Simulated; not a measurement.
RuC (CsCl type), relaxed with PBE (plane waves, PAW): a = 2.6594 Å, b = 2.6594 Å, c = 2.6594 Å, α = 90.00°, β = 90.00°, γ = 90.00°.

| Property | Result |
|---|---|
| ΔH_f (eV/atom) | 1.16 |
| B₀ by P(V) fit (GPa) | 342 |

### Question
The same phase is relaxed and computed with PBEsol in the same code. What are the cell and these values now?

### Answer
a = b = c = 2.633 Å, α = β = γ = 90.00°.

- ΔH_f (eV/atom) = 1.06
- B₀ by P(V) fit (GPa) = 378

Constructed cells (a structure type filled with these elements, in neither database checked): RuC, CsCl type. Unstable at this level: RuC, CsCl type with PBEsol. All cells were relaxed under the symmetry of their starts (and spin orders); stability against distortions was not tested throughout. Rows with no word on spin ran without spin polarisation. Spin–orbit coupling is left out wherever it is not named.

Potentials: the earlier of the program's two PAW sets. The files were generated under PBE; for other functionals the program regenerates the frozen cores, and for LDA and PBEsol the local potential too.

The program is a plane-wave DFT code.

Formation energies count from the lowest solids of the elements computed at the same level, not from gases.
